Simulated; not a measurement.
AgI:
```
CELL_PARAMETERS angstrom
      4.47316     0.00000     0.00000
     -2.23658     3.87387     0.00000
      0.00000     0.00000    14.96611
ATOMIC_POSITIONS crystal
  Ag 0.00000 0.00000 0.32290
  Ag 0.00000 0.00000 0.82290
  Ag 0.66667 0.33333 0.42718
  Ag 0.33333 0.66667 0.92718
  I  0.00000 0.00000 0.01449
  I  0.00000 0.00000 0.51449
  I  0.66667 0.33333 0.23544
  I  0.33333 0.66667 0.73544
```

Relaxed with r²SCAN+D4. Special points in fractions of this cell's reciprocal vectors: Γ (0.000, 0.000, 0.000); M (0.500, 0.000, 0.000); K (0.333, 0.333, 0.000); A (0.000, 0.000, 0.500); L (0.500, 0.000, 0.500); H (0.333, 0.333, 0.500).

Task: List the band energies nearest the valence-band maximum at these points for plane-wave PAW r²SCAN+D4 with spin–orbit coupling.

Result: In eV from the valence-band maximum; about four levels below and three above (degenerate sets whole), none deeper than 8.9 eV; points with the same levels are listed once.

```csv
k,below,above
Γ,-0.15 -0.15 0.00 0.00,1.69 1.69 2.99 2.99
M,-0.75 -0.75 -0.44 -0.44,2.87 2.87 3.16 3.16
K,-1.04 -1.01 -1.01 -0.95,3.73 3.73 3.97 3.97
A,-0.08 -0.08 -0.08 -0.08,2.31 2.31 2.31 2.31
L,-0.59 -0.59 -0.59 -0.59,3.24 3.24 3.24 3.24
H,-0.95 -0.95 -0.92 -0.92,3.73 3.73 3.81 3.81
```

Space group P6_3mc. The first step of the workflow began from a Materials Project structure, measured or hypothetical. Its sites differ from those of the usual phase in this space group: another stacking or structure type. The cell was relaxed with r²SCAN+D4 under the symmetry of its start; whether a distortion lowers the energy is not shown. No spin polarisation was allowed.

Potentials: the earlier of the program's two PAW sets.
